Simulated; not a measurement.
Y$_{2}$C in space group R-3m (No. 166; C on 3a, Y on 6c) at seven volumes, PBE (plane waves, PAW), shape and atoms relaxed at each. One row is withheld.

```
V (Å³/atom)  P (GPa)
-----------  -------
20.990             ?
21.682          4.16
22.374          1.91
23.066          0.00
23.758         -1.66
24.450         -3.01
25.142         -4.13
```

Problem. Fit the shown pressures and predict the withheld one.

Solution. P = (3/2)B₀(x^(7/2) − x^(5/2))[1 + (3/4)(B′ − 4)(x − 1)] with x = (V₀/V)^(2/3). Least squares on the six rows gives V₀ = 23.058 Å³/atom, B₀ = 58.6 GPa, B′ = 4.69. At V = 20.990, x = 1.0646 and P = 6.87 GPa. The run itself gave 6.75 GPa.

The workflow started from an entry of the Crystallography Open Database (COD). Its standing as an ambient phase is unchecked. The cell was relaxed with PBE under the symmetry of its start; whether a distortion lowers the energy is not shown. The run is not spin-polarised.

Potentials: the later of the program's two PAW sets.
